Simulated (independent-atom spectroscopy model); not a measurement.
## Ti₃Al₂NiC: ion backscattering

Material: Ti₃Al₂NiC, density 4.74 g/cm³ (from a DFT-relaxed cell). Calculated for a thin film: kinematic factor at the mean atomic weight, Rutherford cross section in the laboratory frame with L'Ecuyer screening, area = atoms × cross section. Energy loss, isotope splitting and nuclear resonances are left out, resolution is ideal, and atoms about as light as the ion give no peak.

Conditions: 2 MeV ⁴He ions, scattering angle 170°.

```tsv
energy (keV)	assignment	relative intensity	kinematic factor	cross section (b/sr)
505	C	2.0	0.2526	0.0375
1105	Al	22.6	0.5525	0.212
1434	Ti	100.0	0.7170	0.626
1525	Ni	54.2	0.7625	1.02
```

Problem. How do the shares of the listed intensity compare with the atomic fractions?

Solution. Ti: 55.9 % of the intensity, 42.9 % of the atoms; Ni: 30.3 % of the intensity, 14.3 % of the atoms; Al: 12.7 % of the intensity, 28.6 % of the atoms; C: 1.1 % of the intensity, 14.3 % of the atoms. The Rutherford cross section grows roughly as Z².
